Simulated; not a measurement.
# NaPH2O4: do the settings matter for the field gradients?

This input was run with an electronic-structure code:

```yaml
crystal:
  lattice:
    - [6.32, 0.0, 0.0]
    - [-1.9426359351, 6.3620177321, 0.0]
    - [-2.2199131676, -1.2508970044, 9.2338769329]
  atoms:
    - { symbol: Na, position: [0.4254561617, 0.8300438822, 0.128877103] }
    - { symbol: Na, position: [0.5745438383, 0.1699561178, 0.871122897] }
    - { symbol: Na, position: [0.2399768753, 0.5568521139, 0.4076984346] }
    - { symbol: Na, position: [0.7600231247, 0.4431478861, 0.5923015654] }
    - { symbol: H, position: [0.7084513465, 0.3406005654, 0.2724814634] }
    - { symbol: H, position: [0.2915486535, 0.6593994346, 0.7275185366] }
    - { symbol: H, position: [0.8269757147, 0.1910352998, 0.3458978295] }
    - { symbol: H, position: [0.1730242853, 0.8089647002, 0.6541021705] }
    - { symbol: H, position: [0.7085106727, 0.7898348604, 0.4237770421] }
    - { symbol: H, position: [0.2914893273, 0.2101651396, 0.5762229579] }
    - { symbol: H, position: [0.326196409, 0.1279362367, 0.4318388761] }
    - { symbol: H, position: [0.673803591, 0.8720637633, 0.5681611239] }
    - { symbol: P, position: [0.2491163191, 0.2750648346, 0.0882524031] }
    - { symbol: P, position: [0.7508836809, 0.7249351654, 0.9117475969] }
    - { symbol: P, position: [0.9871312698, 0.9042430904, 0.2139512682] }
    - { symbol: P, position: [0.0128687302, 0.0957569096, 0.7860487318] }
    - { symbol: O, position: [0.0375796671, 0.1205894649, 0.1406735201] }
    - { symbol: O, position: [0.9624203329, 0.8794105351, 0.8593264799] }
    - { symbol: O, position: [0.4305469308, 0.1719534871, 0.0839776404] }
    - { symbol: O, position: [0.5694530692, 0.8280465129, 0.9160223596] }
    - { symbol: O, position: [0.3130367114, 0.4894553399, 0.1716192269] }
    - { symbol: O, position: [0.6869632886, 0.5105446601, 0.8283807731] }
    - { symbol: O, position: [0.7963200292, 0.9089239655, 0.2821140084] }
    - { symbol: O, position: [0.2036799708, 0.0910760345, 0.7178859916] }
    - { symbol: O, position: [0.2047318005, 0.8786720273, 0.3026331971] }
    - { symbol: O, position: [0.7952681995, 0.1213279727, 0.6973668029] }
    - { symbol: O, position: [0.8914293026, 0.7168167877, 0.0766075173] }
    - { symbol: O, position: [0.1085706974, 0.2831832123, 0.9233924827] }
    - { symbol: O, position: [0.8248677762, 0.338444609, 0.3592505207] }
    - { symbol: O, position: [0.1751322238, 0.661555391, 0.6407494793] }
    - { symbol: O, position: [0.3554346504, 0.2604425798, 0.4949712821] }
    - { symbol: O, position: [0.6445653496, 0.7395574202, 0.5050287179] }
kpoints:
  mp_grid: { grid: [3, 3, 2] }
scf:
  occupations: { method: fermi_dirac, width: 0.2 }
hamiltonian:
  xc: pbe
  pseudopotentials: { kind: paw }
output:
  forces: true
  stress: true
  populations: true
  efg:
    quadrupole_moments_barn: { Na: 0.104, H: 0.00285783, O: -0.02558 }
    contact_densities: true
```

It converged. Of its output the block on the nuclei alone is shown, without the SCF iterations, energies, forces and stress (one atom of each set, the first 14 sets):

```
--- PAW observables at the nuclei: V_zz in 10²¹ V/m², potentials from the cell's mean, atoms counted from 1 ---
  atom   1  Na V_zz =    -1.192494   η = 0.7153   by run symmetry: allowed   C_q = -2.9988 MHz
            electrostatic potential = -975.967074 V   contact ρ = 5904.189933 e/Å³
  atom   3  Na V_zz =    +0.148004   η = 0.5803   by run symmetry: allowed   C_q = +0.3722 MHz
            electrostatic potential = -976.267991 V   contact ρ = 5904.063764 e/Å³
  atom   5  H  V_zz =    +3.899876   η = 0.1062   by run symmetry: allowed   C_q = +0.2695 MHz
            electrostatic potential = -35.268475 V   contact ρ = 2.983783 e/Å³
  atom   7  H  V_zz =    +3.473898   η = 0.1220   by run symmetry: allowed   C_q = +0.2401 MHz
            electrostatic potential = -35.293237 V   contact ρ = 2.911834 e/Å³
  atom   9  H  V_zz =    +3.299343   η = 0.1183   by run symmetry: allowed   C_q = +0.2280 MHz
            electrostatic potential = -35.551062 V   contact ρ = 2.875022 e/Å³
  atom  11  H  V_zz =    +3.494714   η = 0.1057   by run symmetry: allowed   C_q = +0.2415 MHz
            electrostatic potential = -35.528527 V   contact ρ = 2.924596 e/Å³
  atom  13  P  V_zz =    -8.014056   η = 0.5292   by run symmetry: allowed
            electrostatic potential = -1485.381244 V   contact ρ = 16008.414216 e/Å³
  atom  15  P  V_zz =    -7.351873   η = 0.6596   by run symmetry: allowed
            electrostatic potential = -1485.236779 V   contact ρ = 16008.395420 e/Å³
  atom  17  O  V_zz =   +13.659956   η = 0.2931   by run symmetry: allowed   C_q = -8.4490 MHz
            electrostatic potential = -615.864679 V   contact ρ = 2155.224598 e/Å³
  atom  19  O  V_zz =    +8.070669   η = 0.0892   by run symmetry: allowed   C_q = -4.9919 MHz
            electrostatic potential = -617.598220 V   contact ρ = 2157.231932 e/Å³
  atom  21  O  V_zz =    +8.204470   η = 0.2328   by run symmetry: allowed   C_q = -5.0746 MHz
            electrostatic potential = -617.846460 V   contact ρ = 2157.152874 e/Å³
  atom  23  O  V_zz =    +8.445167   η = 0.0947   by run symmetry: allowed   C_q = -5.2235 MHz
            electrostatic potential = -617.477982 V   contact ρ = 2157.083698 e/Å³
  atom  25  O  V_zz =    +8.020480   η = 0.1313   by run symmetry: allowed   C_q = -4.9608 MHz
            electrostatic potential = -617.556372 V   contact ρ = 2157.475226 e/Å³
  atom  27  O  V_zz =   +12.960160   η = 0.4871   by run symmetry: allowed   C_q = -8.0161 MHz
            electrostatic potential = -615.866580 V   contact ρ = 2155.942636 e/Å³
```

Q: Can these gradients be trusted, and how do they compare with a run on standard settings?

A: They agree with the standard run. Against the standard input the change is `kpoints.mp_grid.grid`: [4, 4, 3] → [3, 3, 2]; `scf.occupations.width`: 0.02 → 0.2. A site carries the number of its first atom; V_zz in 10²¹ V/m².

| site | V_zz standard | η standard | V_zz here | η here |
| --- | --- | --- | --- | --- |
| Na1 | -1.19 | 0.72 | -1.19 | 0.72 |
| Na3 | 0.15 | 0.58 | 0.15 | 0.58 |
| H7 | 3.47 | 0.12 | 3.47 | 0.12 |
| H9 | 3.30 | 0.12 | 3.30 | 0.12 |
| P13 | -8.01 | 0.53 | -8.01 | 0.53 |
| P15 | -7.35 | 0.66 | -7.35 | 0.66 |
| O17 | 13.66 | 0.29 | 13.66 | 0.29 |
| O19 | 8.07 | 0.09 | 8.07 | 0.09 |
| O21 | 8.20 | 0.23 | 8.20 | 0.23 |
| O23 | 8.44 | 0.09 | 8.45 | 0.09 |
| O25 | 8.02 | 0.13 | 8.02 | 0.13 |
| O29 | -14.37 | 0.77 | -14.37 | 0.77 |

No V_zz moves by more than 0.01. The table leaves out 4 of the 16 sites, with |V_zz| up to 13.00; their tensors move by 0.01 at most along any direction. The statements above cover all sites. The gap of 5.2 eV is far wider than the smearing, so the levels stay full or empty whatever the smearing's form; with a small gap this would fail. In the changed run the k-mesh is coarser than the standard one, yet the gradients stay close to the reference.

On the reference run: The lattice is static: at room temperature water may turn and average the couplings of its hydrogen. 

Of two timed runs behind this (inputs of 32 atoms), the shorter took 24 s of wall time and the longer 5.9 min, on one thread of Intel Xeon 6975P-C (Granite Rapids). Launch command: `dft run input.yaml --threads 1 --pin off --max-ram 3072MiB --backend cpu --events-out ev --progress --plain --runs-dir out`. The hosts were shared, and the program was a development build.
